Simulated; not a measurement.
Input file for the program:

Input:
```yaml
crystal:
  lattice:
    - [3.7317472225, 0.0, 0.0]
    - [0.0, 3.7317472225, 0.0]
    - [0.0, 0.0, 4.0076777689]
  atoms:
    - { symbol: Co, position: [0.5, 0.5, 0.6241371957] }
    - { symbol: Bi, position: [0.0, 0.0, 0.0509633309] }
    - { symbol: O, position: [0.5, 0.0, 0.6956506869] }
    - { symbol: O, position: [0.0, 0.5, 0.6956506869] }
    - { symbol: O, position: [0.5, 0.5, 0.1620980996] }
kpoints:
  mp_grid: { grid: [8, 8, 7] }
hamiltonian:
  xc: r2scan
  pseudopotentials: { kind: paw }
scf:
  occupations: { method: gaussian, width: 0.01 }
relax:
  f_tol: 0.01
  max_steps: 60
  cell: { stress_tol: 0.03 }
output: { eigenvalues: true }
```

Output (shortened):

```
Pseudopotential: Co, paw, valence charge 17
Pseudopotential: Bi, paw, valence charge 15
Pseudopotential: O, paw, valence charge 6
Functional definition: r2SCAN
Crystal: 5 atoms, lattice volume = 55.811 Å³
Basis set: ecut = 500 eV, 1399 PW (Γ), exchange–correlation on 120×120×120 points (64 copies of the dense FFT grid, shifted against one another)
Bands: 30, of which v1, the nominal top of the filled ones, is band 25 counted from 1 (24 counted from 0)
Symmetry: 8 space group operations
Space group: P4mm (ITA 99), of the structure as read, at distance tolerance 3.8e-5 Å
k-points: 60 of 448 (time reversal used)
SCF iter   1: F=—  HF=-19246.165745 eV  |F-HF|=—  |Δ(HF+E_count)|=         —  Δρ=2.93e-2  dr2=2.86e-1  dr2_τ=3.11e-1  ethr=1.77e-3  ⟨swp⟩=6.5  Hψ=7443  notcnv=0
preconditioner: auto → Resta (q_TF=auto, 2.679 Å⁻¹)
SCF iter   2: F=—  HF=-19246.361325 eV  |F-HF|=—  |Δ(HF+E_count)|=   1.96e-1  Δρ=2.32e-2  dr2=1.32e-1  dr2_τ=1.14e-2  ethr=5.71e-4  ⟨swp⟩=2.2  Hψ=3382  notcnv=0  defer=60
SCF iter   3: F=—  HF=-19246.352890 eV  |F-HF|=—  |Δ(HF+E_count)|=   8.43e-3  Δρ=1.19e-2  dr2=4.43e-2  dr2_τ=1.82e-3  ethr=2.64e-4  ⟨swp⟩=2.4  Hψ=2757  notcnv=0  defer=60
SCF iter   4: F=—  HF=-19246.356618 eV  |F-HF|=—  |Δ(HF+E_count)|=   3.73e-3  Δρ=4.74e-3  dr2=7.43e-3  dr2_τ=4.69e-4  ethr=8.86e-5  ⟨swp⟩=2.0  Hψ=2513  notcnv=0  defer=60
SCF iter   5: F=—  HF=-19246.357200 eV  |F-HF|=—  |Δ(HF+E_count)|=   5.82e-4  Δρ=1.01e-3  dr2=3.17e-4  dr2_τ=5.81e-5  ethr=1.49e-5  ⟨swp⟩=2.0  Hψ=2614  notcnv=0  defer=60
SCF iter   6: F=—  HF=-19246.357266 eV  |F-HF|=—  |Δ(HF+E_count)|=   6.54e-5  Δρ=2.70e-4  dr2=2.79e-5  dr2_τ=2.65e-6  ethr=6.33e-7  ⟨swp⟩=2.5  Hψ=2540  notcnv=0  defer=60
SCF iter   7: F=—  HF=-19246.357273 eV  |F-HF|=—  |Δ(HF+E_count)|=   7.02e-6  Δρ=1.05e-4  dr2=5.07e-6  dr2_τ=4.50e-7  ethr=5.58e-8  ⟨swp⟩=2.0  Hψ=3241  notcnv=0  defer=60
SCF iter   8: F=—  HF=-19246.357272 eV  |F-HF|=—  |Δ(HF+E_count)|=   5.33e-7  Δρ=2.01e-5  dr2=1.73e-7  dr2_τ=3.08e-8  ethr=1.01e-8  ⟨swp⟩=2.0  Hψ=2504  notcnv=0  defer=60
SCF iter  10: F=-19246.357272 eV  HF=-19246.357272 eV  |F-HF|=1.20e-9  |Δ(HF+E_count)|=   8.09e-9  Δρ=1.70e-6  dr2=1.87e-9  dr2_τ=1.69e-10  ethr=2.00e-10  ⟨swp⟩=4.0  Hψ=5718  notcnv=0
SCF 1 converged in 10 iterations: F = -19246.357272 eV  dr2 = 1.87e-9
relax step   1: F+E_penalty+E_count = -19246.35727224 eV  Δ(F+E_penalty+E_count) = +0.000e0 eV  max|allowed force component| = 5.529e-4 eV/Å  Δτ_max = 0.0000 Å  P = +0.004 GPa  Ω = 55.811 Å³  (10 SCF iters, dr2 threshold 1.00e-7 eV, accepted)
Crystal: 5 atoms, lattice volume = 55.811 Å³
iter 1 solved again at ethr=8.58e-8 eV; its pass at ethr=3.10e-3 eV (dr2=4.29e-5 eV) is discarded
SCF iter   1: F=—  HF=-19246.357265 eV  |F-HF|=—  |Δ(HF+E_count)|=         —  Δρ=1.69e-6  dr2=2.28e-9  dr2_τ=1.18e-10  ethr=8.58e-8  ⟨swp⟩=4.1  Hψ=13120  notcnv=0
preconditioner: auto → Resta (q_TF=auto, 2.679 Å⁻¹)
SCF iter   2: F=—  HF=-19246.357272 eV  |F-HF|=—  |Δ(HF+E_count)|=   7.16e-6  Δρ=2.11e-6  dr2=1.90e-9  dr2_τ=1.16e-10  ethr=4.57e-12  ⟨swp⟩=3.9  Hψ=5262  notcnv=0
SCF iter   3: F=—  HF=-19246.357272 eV  |F-HF|=—  |Δ(HF+E_count)|=  1.09e-10  Δρ=9.12e-7  dr2=5.07e-10  dr2_τ=2.13e-11  ethr=3.81e-12  ⟨swp⟩=2.4  Hψ=2642  notcnv=0
SCF iter   4: F=—  HF=-19246.357272 eV  |F-HF|=—  |Δ(HF+E_count)|=  4.37e-11  Δρ=1.09e-6  dr2=5.93e-10  dr2_τ=4.09e-11  ethr=1.01e-12  ⟨swp⟩=2.4  Hψ=2952  notcnv=0
SCF iter   5: F=—  HF=-19246.357272 eV  |F-HF|=—  |Δ(HF+E_count)|=  5.82e-11  Δρ=3.91e-7  dr2=8.37e-11  dr2_τ=5.14e-12  ethr=1.01e-12  ⟨swp⟩=2.0  Hψ=1904  notcnv=0
SCF iter   6: F=—  HF=-19246.357272 eV  |F-HF|=—  |Δ(HF+E_count)|=  1.82e-11  Δρ=2.23e-7  dr2=2.29e-11  dr2_τ=1.35e-12  ethr=1.00e-12  ⟨swp⟩=1.0  Hψ=1800  notcnv=0
SCF iter   7: F=-19246.357272 eV  HF=-19246.357272 eV  |F-HF|=7.28e-12  |Δ(HF+E_count)|=  3.64e-12  Δρ=8.14e-8  dr2=2.86e-12  dr2_τ=3.51e-13  ethr=1.00e-12  ⟨swp⟩=5.9  Hψ=7956  notcnv=0
SCF 2 converged in 7 iterations: F = -19246.357272 eV  dr2 = 2.86e-12
relax step   2: F+E_penalty+E_count = -19246.35727224 eV  Δ(F+E_penalty+E_count) = -9.968e-10 eV  max|allowed force component| = 5.646e-4 eV/Å  Δτ_max = 0.0000 Å  P = +0.005 GPa  Ω = 55.811 Å³  stress off target by 8.86e-3 GPa  SCF on the basis re-selected at …
basis re-selected at this cell: Δ(F+E_penalty+E_count) = -9.968e-10 eV, ΔP = +0.000 GPa vs the last step
the relaxation is at rest under the 8 symmetry operations that the run kept from its start: a minimum is not shown …
SCF converged after 7 iterations
Free energy (F): -19246.357272 eV
Harris-Foulkes:  -19246.357272 eV  (|F-HF|=7.28e-12)
Internal energy: -19246.357272 eV  (E = F + TS)
E sigma→0 (E₀):  -19246.357272 eV
Fermi energy:    13.081234 eV
--- Per-component energies (eV) ---
  E_band       = -370.737503
  E_kinetic    = 1279.325472
  E_local      = -5764.396485  (includes V_loc(G=0)·N_el)
  E_nonlocal   = 1165.213290
  E_hartree    = 2256.018297
  E_xc         = -519.482858
  E_vxc        = -702.475353  (∫ρ·V_xc dr)
  E_paw        = -12688.234039  (= ΣΔE_a)
  E_vpaw       = -904.992988  (= ΣTr[D̂ρ^β])
  E_aug_tail   = 0.002559  (compensation charges beyond the density's cutoff)
  E_vtau       = 44.549339  (kinetic-family band-sum trace: ∫τ·v_τ [+ j·A + Jᵃ·Aᵃ] dr)
  E_ewald      = -4975.288026
  E_core_change = 0.484518  (= ΣΔE_core)
  E_smearing   =  0.000000  (= −TS)
  E_closure    =  0.000000  (closes the sum)
  Σ components = -19246.357272   (vs F -19246.357272, Δ=0.00e0)
  [band-id]    e_kinetic+e_local+e_nonlocal+2·e_hartree+e_vxc+e_vpaw+e_augmentation_tail+e_vtau = -370.737573   (vs E_band -370.737503, Δ=-6.95e-5)
--- Forces (eV/Å), atoms counted from 1 ---
  atom   1  Co     0.00000000     0.00000000     0.00053783
  atom   2  Bi     0.00000000     0.00000000    -0.00024406
  atom   3  O      0.00000000     0.00000000     0.00004487
  atom   4  O      0.00000000     0.00000000     0.00004487
  atom   5  O      0.00000000     0.00000000    -0.00051743
  max |Σ_I F_I| component: 1.34e-4 eV/Å
--- Stress (GPa, compression-positive) ---
        0.002392       0.000000       0.000000
        0.000000       0.002392       0.000000
        0.000000       0.000000       0.008862
  P = ⅓ Tr σ = 0.0045 GPa (0.045 kbar)
--- Band table (eV; the first three rows and the last of 60) ---
  k-point 0: bands = ["-85.8171", "-47.7076", "-47.6601", "-47.6601", "-10.8968", "-10.7805", "-10.7208", "-10.7208", "-10.6781", "-8.3370", "-5.9681", "-5.4884", "3.6569", "6.5260", "6.5260", "7.3234", "9.7015", "9.7924", "9.7924", "10.2056", "10.2056", …
  k-point 1: bands = ["-85.8171", "-47.7078", "-47.6601", "-47.6601", "-10.8933", "-10.7738", "-10.7234", "-10.7234", "-10.6779", "-8.2730", "-5.9730", "-5.5335", "3.4409", "6.5821", "6.5821", "7.5754", "9.6630", "9.6882", "9.6882", "10.1720", "10.1970", …
  k-point 2: bands = ["-85.8171", "-47.7080", "-47.6600", "-47.6600", "-10.8856", "-10.7589", "-10.7293", "-10.7293", "-10.6776", "-8.1159", "-5.9837", "-5.6512", "3.0681", "6.7166", "6.7166", "7.7340", "9.4562", "9.4562", "9.5784", "10.1696", "10.1990", …
  k-point 59: bands = ["-85.8171", "-47.7080", "-47.6619", "-47.6619", "-10.8904", "-10.8904", "-10.7940", "-10.6839", "-10.6654", "-6.3503", "-6.3503", "-5.4386", "2.2287", "5.2645", "6.0671", "6.0671", "6.7409", "7.2505", "7.9299", "11.1348", "11.4107", …
--- Relaxed structure (1 steps of the walk, 1 accepted, 1 SCFs on fresh bases) ---
  F+E_penalty+E_count = -19246.35727224 eV   max|allowed force component| = 5.646e-4 eV/Å   (the final SCF, on the basis selected at the relaxed cell)
  cell:  # Å, volume = 55.8107 Å³
    - [3.7317472225, 0.0, 0.0]
    - [0.0, 3.7317472225, 0.0]
    - [0.0, 0.0, 4.0076777689]
  atoms:
    - { symbol: Co, position: [0.49999999999999994, 0.49999999999999994, 0.6241371957] }
    - { symbol: Bi, position: [0.0, 0.0, 0.0509633309] }
    - { symbol: O, position: [0.49999999999999994, 0.0, 0.6956506869] }
    - { symbol: O, position: [0.0, 0.49999999999999994, 0.6956506869] }
    - { symbol: O, position: [0.49999999999999994, 0.49999999999999994, 0.1620980996] }
```

Cost: around 50 core-seconds (rough) on shared cores.

The workflow started from a Materials Project entry (that database holds measured and hypothetical structures alike); the Crystallography Open Database copy checked does not list it. Its standing as an ambient phase is unchecked. Symmetry was held in the r²SCAN relaxation; whether a distortion lowers the energy is not shown. The run is not spin-polarised, so Co³⁺ is held without a moment. Tetragonal BiCoO₃ is known as an antiferromagnet with high-spin Co³⁺ and a much longer c axis; the relaxed cell and energy here belong to the non-magnetic state, not to that phase. No Hubbard U is applied. Scalar-relativistic: spin–orbit coupling is off unless named, which matters more the heavier the elements.

Potentials: the later of the program's two PAW sets.

The program is a plane-wave DFT code.
